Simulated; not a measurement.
## How far is this PtS from the hull?

Computed with DFT PBE, scalar-relativistic, plane waves, PAW. Settings: cutoff 420 eV, Γ-centred meshes spaced at most about 0.3 Å⁻¹, and about 0.25 Å⁻¹ or finer for metals (2π included), Gaussian smearing. No spin polarisation.

Formation energies are uncorrected and refer to the elements' standard structures at the same level.

These are static total energies at zero pressure. Spin–orbit coupling, which can matter for Pt, is left out. The reference form of S is held partly by dispersion forces, which this level lacks.

The competitors are the elements and 2 reference phases of this chemical system (from databases or known types: PtS, PtS2), relaxed at the same level; other known phases may be missing.

The candidate was reached from: random cell.

Space group P6/mmm (No. 191). a = 2.783 Å, b = 2.783 Å, c = 4.752 Å, α = 90.00°, β = 90.00°, γ = 120.00°
| atom | site | symmetry | x | y | z |
| --- | --- | --- | --- | --- | --- |
| Pt | 1b | 6/mmm | 0.0000 | 0.0000 | 0.5000 |
| S | 1a | 6/mmm | 0.0000 | 0.0000 | 0.0000 |

Task: Is it stable, and against what?

Result: Not the lowest form: another structure of the same formula lies lower. Its formation energy is 0.216 eV/atom. The lowest competing phase at this composition is this:

| phase | space group | source | share of atoms | ΔE_f (eV/atom) |
| --- | --- | --- | --- | --- |
| PtS | P4_2/mmc (No. 131) | Materials Project | 1.0000 | -0.436 |

The candidate lies 0.65 eV/atom above this phase. The candidate matches no cell in the subsets of the Crystallography Open Database and the Materials Project at hand. A phase this far over the hull is unlikely to be made.
